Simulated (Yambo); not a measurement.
# Optical response of MoS2 monolayer at +4 % uniaxial strain

```
MoS2
1.0
    3.26663     0.00000     0.00000
   -1.63332     2.72018     0.00000
    0.00000     0.00000    16.10000
S Mo
2 1
Direct
  0.66584   0.33168   0.90453
  0.66584   0.33168   0.09547
  0.00165   0.00330   0.00000
```

Yambo, RPA with local fields on PBEsol bands; 24×24×1 mesh, 38 bands, 2 Ry local-field block, 0.2 eV broadening; field along y.

```csv
E (eV),Im α (Å),Re α (Å),"Im α, independent particles"
0.0,0.00,7.00,0.00
0.5,0.16,7.19,0.17
1.0,0.45,7.86,0.47
1.5,1.80,9.36,1.92
2.0,3.78,8.95,4.00
2.5,6.65,10.2,7.24
3.0,12.0,4.94,11.9
3.5,8.70,0.32,8.32
4.0,6.60,0.47,6.66
4.5,6.39,-0.42,6.69
5.0,5.15,-1.26,5.70
5.5,3.86,-1.40,4.29
6.0,3.79,-1.04,4.20
6.5,3.23,-1.93,3.29
7.0,2.35,-1.75,2.43
7.5,1.98,-1.25,2.09
8.0,1.28,-1.14,1.33
8.5,1.30,-0.58,1.35
9.0,1.56,-0.21,1.74
9.5,1.62,-0.43,1.92
10.0,1.57,-0.14,1.92
10.5,2.07,-0.22,2.78
11.0,2.14,-0.76,2.58
11.5,1.71,-1.02,1.92
12.0,1.55,-1.02,1.80
12.5,1.29,-1.07,1.59
13.0,1.13,-0.94,1.30
13.5,1.08,-1.06,1.23
14.0,0.94,-0.99,1.08
14.5,0.83,-0.94,0.93
15.0,0.80,-0.89,0.89
15.5,0.66,-0.90,0.71
16.0,0.63,-0.84,0.63
16.5,0.52,-0.77,0.49
17.0,0.51,-0.75,0.37
17.5,0.47,-0.67,0.37
18.0,0.54,-0.63,0.31
18.5,0.51,-0.69,0.26
19.0,0.43,-0.73,0.19
```

α is the in-plane polarisability per area of the layer, a length; absorbance is 4πω Im α/c. Peak heights and small wiggles depend on the k mesh. Convergence of the RPA response with its 24×24×1 mesh was not tested. No excitonic effects at this level.

Spin-orbit coupling is not included.

Geometry strained from the cell relaxed with PBEsol, atoms relaxed again.
